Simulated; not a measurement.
Relaxing a structure of HgSe

The start is a generated cell, HgSe built in the zincblende structure type. A full variable-cell relaxation at zero pressure is run with PBEsol (plane waves to 420 eV, PAW, scalar-relativistic). The first steps use a coarse 6×6×6 k-mesh.

Starting cell:
```yaml
crystal:
  lattice:
    - [0.00000, 3.12741, 3.12741]
    - [3.12741, 0.00000, 3.12741]
    - [3.12741, 3.12741, 0.00000]
  atoms:
    - { symbol: Se, position: [0.75000, 0.75000, 0.75000] }
    - { symbol: Hg, position: [0.00000, 0.00000, 0.00000] }
```

```yaml
initial_pressure: "-3 GPa (negative: the cell is under tension)"
outcome: The space group stays F-43m (No. 216) (the run could not lower it); the end is zinc blende type, with 2 atoms in the primitive cell
energy_released: 0.01 eV/atom
volume_change: -5.7 %, from 30.59 to 28.84 Å³/atom
Shortest distances (start → end): "The closest pairs of elements (up to four, under 3.6 Å), start → end: Hg–Se 2.71 → 2.66 Å"
optimiser_moves: 4
```

Final values are on a 9×9×9 k-mesh of the relaxed cell. No spin polarisation in the result.

The run could not lose the symmetry of its start; a randomly shaken copy of 2 atoms returns to this structure.

All atoms sit on sites fixed by symmetry, so only the cell could relax.
